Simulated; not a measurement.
# SrAl2Te4: zone-centre modes

Level of theory: DFT PBE, scalar-relativistic, plane waves, PAW. Settings: plane waves to 420 eV, k-mesh 6×6×6 (Γ-centred), Gaussian smearing 0.05 eV. No spin polarisation.

The undisturbed cell (relaxed at this level; it needn't be the usual structure):

```yaml
crystal:
  lattice:
    - [-4.20711, 4.20711, 3.36494]
    - [4.20711, -4.20711, 3.36494]
    - [4.20711, 4.20711, -3.36494]
  atoms:
    - { symbol: Sr, position: [0.00000, 0.00000, 0.00000] }
    - { symbol: Al, position: [0.00000, 0.50000, 0.50000] }
    - { symbol: Al, position: [0.50000, 0.00000, 0.50000] }
    - { symbol: Te, position: [0.07769, 0.92231, 0.50000] }
    - { symbol: Te, position: [0.57769, 0.07769, 0.15538] }
    - { symbol: Te, position: [0.92231, 0.42231, 0.84462] }
    - { symbol: Te, position: [0.42231, 0.57769, 0.50000] }
```

Harmonic modes by finite displacements of 0.02 Å, without the LO–TO term.

Task: At this geometry, is the structure stable against these modes?

Result: Yes: no mode is imaginary beyond 10 cm⁻¹, and only the three translations lie near zero.

Task: List the wavenumbers in cm⁻¹.

Result: 0, 0, 0, 37, 69, 69, 70, 71, 74, 74, 100, 100, 108, 116, 139, 251, 251, 274, 299, 299, 337.

Cost: 1 run of about 10 core-minutes, on Arm Neoverse V1 (shared hosts).